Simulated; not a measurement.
Relaxed-ion elastic tensor of Al$_{3}$SiCN$_{3}$ in space group P3m1 (No. 156; Pearson symbol hP8) in GPa (Voigt order), the unnamed program at the PBEsol level (PAW); density 3.20 g/cm³, 10.57 Å³ per atom.

```
 364   140  99.2   2.6   0.0   0.0
 140   364  99.2  -2.6   0.0   0.0
99.2  99.2   336   0.0   0.0   0.0
 2.6  -2.6   0.0   107   0.0   0.0
 0.0   0.0   0.0   0.0   107   2.6
 0.0   0.0   0.0   0.0   2.6   112
```

**Question.** Is the crystal mechanically stable?

**Answer.** Yes: the smallest eigenvalue of C is 106 GPa.

**Question.** Work out the Voigt, Reuss and Hill averages.

**Answer.** K_V = 193, K_R = 192, K_H = 193; G_V = 114, G_R = 113, G_H = 113 GPa.

**Question.** Give Young's modulus, Poisson's ratio, Pugh's ratio and the universal anisotropy index.

**Answer.** E = 9KG/(3K + G) = 284 GPa; ν = 0.25; K/G = 1.70 (near the Pugh limit of 1.75, no verdict); A_U = 5G_V/G_R + K_V/K_R − 6 = 0.04.

**Question.** Estimate the sound speeds and the Debye temperature.

**Answer.** v_l = √((K + 4G/3)/ρ) = 10400 m/s, v_t = √(G/ρ) = 5950 m/s, mean 6600 m/s; Θ = (h/k)(3n/4πV)^(1/3) v_m = 896 K.

**Question.** Solve the Christoffel equation for the three sound speeds along x, y, z.

**Answer.** Eigenvalues of C_ijkl n_j n_l equal ρv² (piezoelectric stiffening left out). In km/s, slowest first: x 5.76, 5.94, 10.65; y 5.79, 5.91, 10.65; z 5.79, 5.79, 10.24.

**Question.** How much does each axis shrink under pressure?

**Answer.** Linear compressibilities β_i = Σ_j S_ij (j = 1 to 3): x 1.6, y 1.6, z 2.0 per TPa.

The start of the workflow was typed in or built on a structure type; neither database checked (COD, Materials Project) lists it. Its standing as an ambient phase is unchecked. The PBEsol relaxation kept the symmetry of its start; whether a distortion lowers the energy is not shown.

Potentials: the earlier of the program's two PAW sets. The files were generated under PBE; for other functionals the program regenerates the frozen cores, and for LDA and PBEsol the local potential too.
